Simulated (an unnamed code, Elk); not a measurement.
# Do Elk and the unnamed code agree on ScHg (Pm-3m)?

```
Sc Hg
1.0
     3.48000    0.00000    0.00000
     0.00000    3.48000    0.00000
     0.00000    0.00000    3.48000
Sc Hg
1 1
Direct
  0.50000 0.50000 0.50000
  0.00000 0.00000 0.00000
```

Cell and positions are as listed in the database, not relaxed. Both programs use LDA, scalar-relativistic bands, a 8×8×8 mesh for the density and a 16×16×16 mesh for the levels. Elk 11.2.3 with local patches: APW+lo, RKmax 7.5, extra and conduction local orbitals on the fine mesh. The unnamed code: LAPW with a basis error target of 1 meV/atom.

Task: How do the interband spectra along x compare, as means of ε₂ over windows of 3 eV (independent particles; Gaussian lines of σ = 0.15 eV in the unnamed code, Lorentzian lines of half width 0.19 eV in Elk)?

Result: 

| window (eV) | Elk | unnamed code | unnamed code/Elk |
| --- | --- | --- | --- |
| 3 to 6 | 9.31 | 9.71 | 1.04 |
| 6 to 9 | 3.52 | 3.54 | 1.01 |
| 9 to 12 | 1.11 | 0.98 | 0.88 |
| 12 to 15 | 0.66 | 0.61 | 0.92 |
| 15 to 18 | 0.73 | 0.72 | 0.98 |
| 18 to 21 | 0.81 | 0.82 | 1.01 |
| 21 to 24 | 0.66 | 0.64 | 0.98 |

Lorentzian tails move some weight between windows, most of all next to a gap or a strong peak.

Task: And the Drude plasma energy along x?

Result: Elk's sum at the mesh points (smearing 0.19 eV) gives 4.20 eV, the unnamed code's at the mesh points (smearing 0.027 eV) 4.43 eV, and a sum over the unnamed code's slopes with each state quadratic over its cell 4.42 eV. Sums at mesh points hang on mesh and smearing, so their spread is mostly sampling and not basis.

Keep in mind: no spin-orbit coupling on heavy atoms; filled d bands lie too high at this level, so their transitions start too early; these sums move with the mesh, by several per cent and more for small sheets.

Wall-clock times with 2 atoms in the input: LDA band structure in the unnamed code, 2.8 min on one thread of Arm Neoverse V2. The times give a sense of scale. The hosts were shared, and the unnamed code was a development build.
